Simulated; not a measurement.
YN (rock salt), relaxed with LDA (plane waves, PAW): a = b = c = 4.8200 Å, α = β = γ = 90.00°.

```
Item                  Value
--------------------  -----
gap (eV)               none
ΔH_f (eV/atom)        -2.02
B₀ by P(V) fit (GPa)    182
```

Question: The same phase is relaxed and computed with PBE in the same code. What are the cell and these values now?

Answer: a = b = c = 4.906 Å, α = β = γ = 90.00°.

- gap (eV): 0.21
- ΔH_f (eV/atom): -1.69
- B₀ by P(V) fit (GPa): 159

All cells were relaxed under the symmetry of their starts (and spin orders); stability against distortions was not tested throughout. Rows with no word on spin ran without spin polarisation. Scalar-relativistic: spin–orbit coupling is off unless named, which matters more the heavier the elements.

Potentials: the earlier of the program's two PAW sets. The files were generated under PBE; for other functionals the program regenerates the frozen cores, and for LDA and PBEsol the local potential too.

The program is a plane-wave DFT code.

Formation energies count from the lowest solids of the elements computed at the same level, not from gases.
